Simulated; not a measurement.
Given:

K₂PtCl₄:
```xyz
7
Lattice="7.0332 0.0000 0.0000 0.0000 7.0332 0.0000 0.0000 0.0000 4.1277" Properties=species:S:1:pos:R:3 pbc="T T T"
K      0.0000     3.5166     2.0639
K      3.5166     0.0000     2.0639
Pt     0.0000     0.0000     0.0000
Cl     1.6371     5.3961     0.0000
Cl     5.3961     1.6371     0.0000
Cl     1.6371     1.6371     0.0000
Cl     5.3961     5.3961     0.0000
```

This is the r²SCAN-relaxed structure.

Q: All from plane-wave PAW r²SCAN, unless another level is named. Predict the band gap.

A: 2.17 eV (smallest direct gap 2.19 eV).

Q: What about the HSE06 gap on the r²SCAN cell?

A: 3.37 eV.

Q: And the formation energy from the elements (no fitted shifts)?

A: -1.52 eV/atom.

Q: And the electron effective mass with spin–orbit coupling?

A: 0.67, 0.67, 5.9 mₑ (principal values).

Q: What about the conduction-band minimum?

A: at M.

Q: Predict the weight of the conduction-edge state by species (Voronoi cells).

A: Cl 51 %, Pt 47 %.

Space group P4/mmm. The workflow started from a Materials Project entry (that database holds measured and hypothetical structures alike); the Crystallography Open Database files this formula in space group No. 123, but the cells were not matched. Whether it is the stable phase at ambient conditions was not checked. Symmetry was held in the r²SCAN relaxation; whether a distortion lowers the energy is not shown. No spin polarisation was allowed. The references are the lowest solids computed at this level, not always the standard phases (solids in place of the gases). Scalar-relativistic: spin–orbit coupling is off unless named, which matters more the heavier the elements.

Potentials: the later of the program's two PAW sets.
